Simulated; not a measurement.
KTaO$_{3}$ (cubic perovskite), relaxed with r²SCAN (plane waves, PAW): a = b = c = 3.990 Å, α = β = γ = 90.00°.

```
Quantity              Value
--------------------  -----
gap (eV)               2.63
ΔH_f (eV/atom)        -2.90
B₀ by P(V) fit (GPa)    209
```

**Question.** The same phase is relaxed and computed with PBE in the same code. What are the cell and these values now?

**Answer.** a = 4.0244 Å, b = 4.0244 Å, c = 4.0244 Å, α = 90.00°, β = 90.00°, γ = 90.00°.

- gap (eV): 2.16
- ΔH_f (eV/atom): -2.64
- B₀ by P(V) fit (GPa): 188

All cells were relaxed under the symmetry of their starts (and spin orders); stability against distortions was not tested throughout. Rows with no word on spin ran without spin polarisation. Spin–orbit coupling is left out wherever it is not named.

Potentials: the later of the program's two PAW sets.

The program is a plane-wave DFT code.

Formation energies count from the lowest solids of the elements computed at the same level, not from gases.
